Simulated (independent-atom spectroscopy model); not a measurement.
Simulated characterisation of GaHCl₂

Density 2.574 g/cm³ (from a cell in the Crystallography Open Database); formula mass 142 g/mol; mass fractions Ga 49.2 %, H 0.7 %, Cl 50.1 %.

**Electron mean free paths.** Calculated: TPP-2M for λ, Dirac partial waves of free atoms for elastic scattering, and the effective attenuation length L = λ(1 − 0.738 ω), ω being the single-scattering albedo. The TPP-2M gap parameter is set to 0, which shortens the paths if the solid is an insulator. Both formulas are extrapolated above 2 keV.

TPP-2M valence count per formula unit: 18; free-electron plasmon energy 16.5 eV.

| energy (eV) | inelastic λ (nm) | elastic (nm) | transport (nm) | albedo | attenuation length (nm) |
| --- | --- | --- | --- | --- | --- |
| 100 | 0.526 | 0.624 | 1.30 | 0.288 | 0.414 |
| 220 | 0.798 | 0.892 | 2.31 | 0.257 | 0.647 |
| 500 | 1.39 | 1.35 | 5.39 | 0.205 | 1.18 |
| 700 | 1.79 | 1.64 | 8.17 | 0.179 | 1.55 |
| 1000 | 2.35 | 2.02 | 13.1 | 0.152 | 2.09 |
| 1050 | 2.44 | 2.08 | 14.0 | 0.148 | 2.17 |
| 3000 | 5.69 | 4.11 | 64.5 | 0.081 | 5.35 |
| 8000 | 13.0 | 8.48 | 308 | 0.040 | 12.6 |

**Photoelectron survey.** Simulated survey. Each area is atoms × Dirac-Hartree-Slater cross section × dipole angular factor (unpolarised light) × TPP-2M mean free path, with flat transmission and tabulated elemental binding energies, so there are no chemical shifts. The TPP-2M gap parameter is set to 0, which shortens the paths if the solid is an insulator. At this photon energy non-dipole terms are ignored and TPP-2M is extrapolated. Listed are full shells bound by more than 14 eV, with kinetic energy above 150 eV and area above 1 % of the strongest (a doublet is listed only if both partners pass the cuts on binding and kinetic energy, and then whole if its stronger partner passes 1 %); Auger lines and the 2s levels of N, O and F are left out, and shallow levels are bands in real solids.

Conditions: photon energy 9251.7 eV, 54.7° between source and analyser.

Peaks as binding energy (eV) (assignment, relative intensity): 100.0 (Ga 3p3/2, 2.9), 103.5 (Ga 3p1/2, 1.6), 159.5 (Ga 3s, 5.7), 200.0 (Cl 2p3/2, 1.4), 202.0 (Cl 2p1/2, 0.73), 270.0 (Cl 2s, 9.0), 1116.4 (Ga 2p3/2, 19.6), 1143.2 (Ga 2p1/2, 10.8), 1299.0 (Ga 2s, 34.0), 2822.0 (Cl 1s, 100.0).

**Core-loss edges.** Calculated core-loss signals from Born partial cross sections, each subshell integrated from its own tabulated edge; fine structure, white lines and giant resonances are missing. Listed are K, p, d and f edges from 35 to 3200 eV; where a pair is split by more than 0.35 of the window only the lower edge is given, and overlap of windows is ignored.

Conditions: 300 keV beam, collection semi-angle 10 mrad, window 100 eV.

```
edge (eV)  assignment  relative intensity  cross section (b)
      100     Ga M2,3                20.8              12400
      200     Cl L2,3               100.0              29700
     1116     Ga L2,3                 1.3                755
     2822        Cl K               0.061               18.0
```

**Electron-excited X-ray lines.** Calculated thin-foil intensities (RBEB ionisation, xraylib yields and rates) for an ideal detector. Only a fixed set of main lines is modelled (Kα, Kβ; from Sc Lℓ, Lη, Lα, Lβ1-4,6,15, Lγ1-3; from Gd Mα and Mβ, which are rough), and Siegbahn partners within 80 eV are merged at their weighted mean. Lines under 0.5 % are left out.

Conditions: 80 keV beam, spectrum up to 40 keV.

```
energy (keV)  assignment  relative intensity
       0.957       Ga Lℓ                 2.7
       0.984       Ga Lη                 1.1
       1.098    Ga Lα1,2                52.6
       1.125      Ga Lβ1                24.0
       1.193    Ga Lβ3,4                 2.9
       2.622    Cl Kα1,2               100.0
       2.816    Cl Kβ1,3                 8.1
       9.243    Ga Kα1,2                38.7
      10.263    Ga Kβ1,3                 5.4
```
